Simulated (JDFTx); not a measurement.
Pb(0001) slab cut from bulk Pb (space group P6_3/mmc, indices of the conventional cell, lattice of the Materials Project entry mp-20745, not re-optimised): 5 atoms in 5 planes, a (1×1) cell of 10.44 Å² (|a| = 3.472, |b| = 3.472 Å), 11.7 Å between the outermost planes, cell height 31.0 Å, 8×8×1 k mesh, Fermi smearing 0.01 Ha, no spin polarisation. This isn't the element's usual form at ambient conditions.

Adsorbate: H on both faces at 1.00 monolayer, started hollow and relaxed in vacuum, keeping the symmetry of the start.

Computed with JDFTx (a modified build): PBE-D3(BJ), GBRV ultrasoft potentials, plane waves to 20/100 Ha. The adsorption energy per H is [E(slab + 2 H) − E(slab)]/2 − (½ E(H2)), with the gas molecules relaxed at the same level and slab energies taken as (E + F)/2, the usual estimate of zero smearing. In reaction energies these potentials put H₂ about 0.03 eV too high against large-basis PBE. Energies are static: no zero-point or thermal terms. Both faces are alike, and the cell allows no reconstruction beyond its size.

Q: Predict the adsorption energy and the geometry, and the change of the work function.

A: 0.75 eV. H sits 1.04 Å above the highest substrate atom, bound to 3 Pb at 2.26 Å. The work function goes from 3.81 to 4.05 eV. In CANDLE, water, 1 M NaF, at zero charge, the adsorption energy is 0.75 eV and the potential of zero charge moves from -0.99 to -0.67 V vs SHE (4.44 V convention).
